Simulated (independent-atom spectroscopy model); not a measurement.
**X-ray reflectivity of ZrN / CeO₂ / Al₂O₃ / SiO₂**

Calculated: specular X-ray reflectivity by Parratt recursion with Névot-Croce roughness and Henke factors; no beam divergence or background; θ is the grazing angle of incidence, not 2θ. Photon energy 17479.3 eV; layers from the top.

```tsv
layer	density (g/cm³)	thickness (nm)	roughness of its top (nm)
ZrN	7.09	1.9	0.44
CeO₂	7.06	2.43	0.18
Al₂O₃	3.59	3.97	0.75
SiO₂	2.2	substrate	0.16
```

| θ (°) | log₁₀ R |
| --- | --- |
| 0.1 | -0.05 |
| 0.15 | -0.47 |
| 0.2 | -0.97 |
| 0.25 | -1.54 |
| 0.3 | -2.00 |
| 0.35 | -2.27 |
| 0.4 | -2.59 |
| 0.45 | -3.13 |
| 0.5 | -3.99 |
| 0.55 | -3.79 |
| 0.6 | -3.56 |
| 0.65 | -3.67 |
| 0.7 | -4.05 |
| 0.75 | -4.51 |
| 0.8 | -4.47 |
| 0.85 | -4.40 |
| 0.9 | -4.62 |
| 0.95 | -5.22 |
| 1 | -5.68 |
| 1.05 | -5.14 |
| 1.1 | -5.03 |
| 1.15 | -5.27 |
| 1.2 | -5.96 |
| 1.25 | -6.55 |
| 1.3 | -5.82 |
| 1.35 | -5.71 |
| 1.4 | -5.97 |
| 1.45 | -6.76 |
| 1.5 | -7.29 |
| 1.55 | -6.49 |
| 1.6 | -6.39 |
| 1.65 | -6.64 |
| 1.7 | -7.11 |
| 1.75 | -7.10 |
| 1.8 | -6.90 |
| 1.85 | -6.96 |
| 1.9 | -7.23 |
| 1.95 | -7.41 |
| 2 | -7.26 |
| 2.05 | -7.18 |

The reflectivity stays below one half from 0.15° on. Away from its ends the grid shows 7 minima deeper than 0.02 in log₁₀ R, and log₁₀ R is -7.2 at 2.05°.
